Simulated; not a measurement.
TlBr (NiAs type, P6_3/mmc) under volume change, the unnamed program at the PBE level (PAW), shape and atoms relaxed at each volume.

| V (Å³/atom) | E − E(relaxed) (meV/atom) | P (GPa) | gap on the k-mesh (eV) |
|---|---|---|---|
| 35.306 | 18.2 | 1.81 | 1.71 |
| 36.470 | 7.7 | 1.11 | 1.77 |
| 37.634 | 1.8 | 0.51 | 1.85 |
| 38.798 | 0.0 | 0.00 | 1.92 |
| 39.962 | 1.6 | -0.43 | 2.00 |
| 41.126 | 6.2 | -0.80 | 2.07 |
| 42.290 | 13.1 | -1.11 | 2.13 |

What does a third-order Birch–Murnaghan fit give for V₀, B₀ and B′?

V₀ = 38.80 Å³/atom, B₀ = 15.6 GPa, B′ = 4.4.

How does the gap respond to pressure near equilibrium?

dE_g/d ln V ≈ 2.4 eV, so dE_g/dP = −(dE_g/d ln V)/B₀ ≈ -150 meV/GPa (for the gap sampled on this mesh).

A made-up cell: these elements were put on the sites of a structure type; neither database checked (COD, Materials Project) lists it. COD files the formula under space group No. 221, so this cell is another polymorph or a model. Its standing as an ambient phase is unchecked. Symmetry was held in the PBE relaxation; whether a distortion lowers the energy is not shown. No dispersion correction was added to PBE. Scalar-relativistic: spin–orbit coupling is off unless named, which matters more the heavier the elements.

Potentials: the later of the program's two PAW sets.
